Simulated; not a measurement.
The relaxed structure here is a generated cell of Te2Mo: the first start was made by placing the elements on the sites of a structure type, and the end was not matched to a known phase here, so it may be hypothetical. Known forms of Te2Mo include space group No. 194.

A relaxed structure of Te₂Mo. Calculation: r2SCAN (plane waves to 500 eV, PAW, scalar-relativistic).

```cif
data_Mo3Te6
_chemical_formula_sum 'Mo3 Te6'
_space_group_name_H-M_alt 'P 1'
_space_group_IT_number 1
_cell_length_a 5.21799
_cell_length_b 5.21799
_cell_length_c 8.56495
_cell_angle_alpha 90.000
_cell_angle_beta 90.000
_cell_angle_gamma 120.000
loop_
_space_group_symop_operation_xyz
  'x, y, z'
loop_
_atom_site_label
_atom_site_type_symbol
_atom_site_fract_x
_atom_site_fract_y
_atom_site_fract_z
_atom_site_occupancy
Mo1 Mo 0.50000 0.00000 0.00000 1
Mo2 Mo 0.50000 0.50000 0.33333 1
Mo3 Mo 0.00000 0.50000 0.66667 1
Te1 Te 0.17296 0.34592 0.00000 1
Te2 Te 0.82704 0.17296 0.33333 1
Te3 Te 0.65408 0.82704 0.66667 1
Te4 Te 0.82704 0.65408 0.00000 1
Te5 Te 0.17296 0.82704 0.33333 1
Te6 Te 0.34592 0.17296 0.66667 1
```

Question: Determine the symmetry and give the standard cell with its independent sites.

Answer: Space group P6₂22 (No. 180); a = b = 5.218 Å, c = 8.565 Å, α = β = 90.00°, γ = 120.00°

```tsv
atom	site	symmetry	x	y	z
Mo	3c	222	0.5000	0.0000	0.0000
Te	6i	..2	0.1730	0.3459	0.0000
```

This is the AFLOW prototype AB2_hP9_180_d_j (C40, as in CrSi2).

Question: Give the shortest distances between elements (the closest pairs, up to four, under 3.6 Å).

Answer: Mo–Te 2.96 Å; Te–Te 2.96 Å.

- Volume per atom: 22.44 Å³
- Band gap: zero (metallic)
- Density of states at the Fermi level: about 1.1 states/eV/atom (0.05 eV Fermi–Dirac broadening, 10×10×6 k-mesh)

Each Te has two Te neighbours at 2.96 Å, so the close Te–Te contacts do not form isolated pairs. The calculation was not spin-polarised. A magnetic state may lie lower.

The run could not lose the symmetry of its start: the end is stationary, and may be a saddle point rather than a minimum.
